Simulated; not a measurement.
Values for one crystal, relaxed and computed with DFT-PBE+D3(BJ) with PAW potentials; other levels are named.

- Volume per atom: 29.42 Å³
- Band gap: 0.23 eV (indirect)
- Conduction-band minimum: off the standard path, at k = (-0.150, -0.070, 0.328)
- Formation energy from the elements (no fitted shifts): -0.11 eV/atom
- Smallest direct gap on the standard path: 0.30 eV
- Valence-band maximum: at Γ
- Hole effective mass: 0.031, 0.031, 0.24 mₑ (principal values)

Q: Pick the material that matches.
(A) GeSe, Pnma (Ge on 4c, Se on 4c)
(B) WS2, P6_3/mmc (W on 2c, S on 4f)
(C) Ge2Sb2Te5, R-3m (Pearson symbol hR9)
(D) Te2Mo, P6_3/mmc (Te on 4f, Mo on 2c)

A: C, Ge2Sb2Te5, R-3m (Pearson symbol hR9)

The start of the workflow was typed in or built on a structure type; neither database checked (COD, Materials Project) lists it. It is not the phase usual at ambient conditions (space group No. 164). The PBE+D3(BJ) relaxation kept the symmetry of its start; its stability against distortions is not shown here. The references are the lowest solids computed at this level, not always the standard phases. Scalar-relativistic: spin–orbit coupling is off unless named, which matters more the heavier the elements.

Potentials: the earlier of the program's two PAW sets.
